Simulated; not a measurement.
Crystals of one structure type (rock salt) and one family of elements, relaxed and computed with PBEsol (plane waves, PAW).

```csv
crystal,K_Hill (GPa),G_Hill (GPa)
GaSb,64.8,18.3
InAs,71.5,29.5
GaAs,82.0,26.0
AlAs,89.2,?
GaP,99.8,35.8
BP,171,57.2
```

Fit a straight line to ln G against ln K and predict the withheld value.

Least squares on the 5 shown rows: ln G = 1.03 × ln K + (-1.219), with a scatter of 13 %. For AlAs this gives 30.2. The run itself gave 38.2, further off than the typical scatter. But InAs, which was in the fit, also lies well above the line, so with only five rows this miss doesn't show that AlAs is a special case: K alone gives only a rough G here.

Typed or built starts, not in the databases checked: GaSb, rock salt; GaAs, rock salt; GaP, rock salt; BP, rock salt. Not the usual ambient phase: GaSb, rock salt; InAs, rock salt; GaAs, rock salt; AlAs, rock salt; GaP, rock salt; BP, rock salt. All cells were relaxed under the symmetry of their starts (and spin orders); stability against distortions was not tested throughout. Scalar-relativistic: spin–orbit coupling is off unless named, which matters more the heavier the elements.

Potentials: the later of the program's two PAW sets.
